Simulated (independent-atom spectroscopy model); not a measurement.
**X-ray reflectivity of SrTiO₃ / MgO**

Model calculation of the specular X-ray reflectivity by Parratt recursion with Névot-Croce roughness and Henke factors; no beam divergence or background; θ is the grazing angle of incidence, not 2θ. Photon energy 17479.3 eV; layers from the top.

```
 layer  density (g/cm³)  thickness (nm)  roughness of its top (nm)
SrTiO₃             5.01            2.46                       0.39
   MgO             3.58       substrate                       0.82
```

(θ (°), log₁₀ R): (0.100, -0.03), (0.150, -1.01), (0.200, -1.66), (0.250, -2.07), (0.300, -2.39), (0.350, -2.66), (0.400, -2.92), (0.450, -3.17), (0.500, -3.41), (0.550, -3.64), (0.600, -3.87), (0.650, -4.08), (0.700, -4.28), (0.750, -4.46), (0.800, -4.63), (0.850, -4.78), (0.900, -4.93), (0.950, -5.07), (1.000, -5.22), (1.050, -5.36), (1.100, -5.51), (1.150, -5.65), (1.200, -5.80), (1.250, -5.95), (1.300, -6.10), (1.350, -6.25), (1.400, -6.40), (1.450, -6.56), (1.500, -6.71), (1.550, -6.86), (1.600, -7.02), (1.650, -7.17), (1.700, -7.33), (1.750, -7.49), (1.800, -7.65), (1.850, -7.81), (1.900, -7.98), (1.950, -8.15), (2.000, -8.31), (2.050, -8.49), (2.100, -8.66), (2.150, -8.83)

The reflectivity stays below one half from 0.15° on. Away from its ends the grid shows no minima deeper than 0.02 in log₁₀ R, and log₁₀ R is -8.8 at 2.15°.
